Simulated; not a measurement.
Clean, relaxed (111) surface of Al, space group Fm-3m (No. 225) (top face towards +c; held atoms: 1, 2, 3, 4, 5, 6, 7, 8, 9):

```
Al
1.0
     8.44864    0.00000    0.00000
    -4.22432    7.31673    0.00000
     0.00000    0.00000   20.59886
Al
27
Direct
  0.22222 0.11111 0.38837
  0.22222 0.44444 0.38837
  0.22222 0.77778 0.38837
  0.55556 0.11111 0.38837
  0.55556 0.44444 0.38837
  0.55556 0.77778 0.38837
  0.88889 0.11111 0.38837
  0.88889 0.44444 0.38837
  0.88889 0.77778 0.38837
  0.44444 0.22222 0.50314
  0.44444 0.55556 0.50314
  0.44444 0.88889 0.50314
  0.77778 0.22222 0.50314
  0.77778 0.55556 0.50314
  0.77778 0.88889 0.50314
  0.11111 0.22222 0.50314
  0.11111 0.55556 0.50314
  0.11111 0.88889 0.50314
  0.66667 0.33333 0.61804
  0.66667 0.66667 0.61804
  0.66667 0.00000 0.61804
  0.00000 0.33333 0.61804
  0.00000 0.66667 0.61804
  0.00000 0.00000 0.61804
  0.33333 0.33333 0.61804
  0.33333 0.66667 0.61804
  0.33333 0.00000 0.61804
```

Level of theory: DFT PBE+D3(BJ), scalar-relativistic, plane waves, PAW. Plane waves to 420 eV, a k mesh through Γ of 3×3×1 on the computed 42-atom cell and Gaussian smearing (0.10 eV); no spin polarisation. A dipole correction removes the field between periodic images along c.

(CH3)3SiOH is put on the top face, one molecule per 61.8 Å², and relaxed from 2 starts; the cell is lengthened along c to keep the vacuum. E_ads is per molecule, from the clean relaxed slab and the free relaxed molecule; negative means bound; no zero-point or thermal terms, forces under 0.04 eV/Å, and the free molecule is spin-polarised where open-shell. Heights count from the highest slab atom. Δp counts per cell along +c.

```csv
start,E_ads (eV),molecule,lowest atom's height (Å),shortest contact,Δφ top (eV),Δp (e·Å)
"heteroatom down, lowest atom H over a top Al site",-0.61,whole,2.07,O–Al 2.09 Å,-1.43,+0.491
"upright, lowest atom H over a top Al site",-0.49,whole,2.32,H–Al 2.74 Å,+0.21,-0.073
```

Each end is the local minimum that its start leads to.

Spin polarisation was left out, and a magnetic state may lie lower.

Wall times, where recorded: PBE+D3(BJ) cell relaxation, 2.6 s on 2 threads of Intel Xeon 6975P-C (Granite Rapids); PBE+D3(BJ) single point (3 runs, 15 to 42 atoms), 9.5 to 26 s each on 4 threads of Intel Xeon Platinum 8488C (Sapphire Rapids); PBE+D3(BJ) relaxation (3 runs, 27 to 42 atoms), 14 s to 7.3 min each on 4 threads of Intel Xeon Platinum 8488C (Sapphire Rapids). Launch command of the longest: `dft run input.yaml --threads 4 --pin off --max-ram 10240MiB --backend cpu --events-out ev --progress --plain --runs-dir out`. This isn't a like-for-like benchmark. The hosts were shared, and the program was a development build.
